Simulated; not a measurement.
A generated cell, not matched to a known phase here, of TaRe₃: Immm (No. 71), oI8; a = 3.1215 Å, b = 4.4246 Å, c = 8.8507 Å, α = β = γ = 90.00°; Re 4i (0.000, 0.000, 0.255); Ta 2d (0.000, 0.500, 0.000); Re 2b (0.500, 0.000, 0.000). The numbers are results of PBEsol (plane waves to 420 eV, PAW, scalar-relativistic), not measurements. Element references, the lowest calculated here: Re (P6₃/mmc), Ta (Im-3m).

Total energies (eV/atom, σ → 0; comparable only within this code, potentials and settings):

```json
[
 {"phase": "TaRe3 (Immm)", "E (eV/atom)": "-10504.582"},
 {"phase": "Re (P6₃/mmc)", "E (eV/atom)": "-10737.248"},
 {"phase": "Ta (Im-3m)", "E (eV/atom)": "-9806.499"}
]
```

### Question
What is the formation energy of this Immm form of TaRe3 from the elements?

### Answer
E_f = -10504.582 − [1 × (-9806.499) + 3 × (-10737.248)] / 4 = -0.02 eV/atom (-0.1 eV per formula unit).

A lower structure of this composition may exist.

Static energies, no anion corrections, no zero-point energy. Values are rounded to 0.01 eV/atom. Not shown to be the ambient phase of their composition (a lower form may be missing, and a cell relaxed within its start's symmetry can be a saddle point): TaRe3 (Immm). Spin-orbit coupling is missing from these energies, which matters for elements this heavy. The compounds carry no spin polarisation.
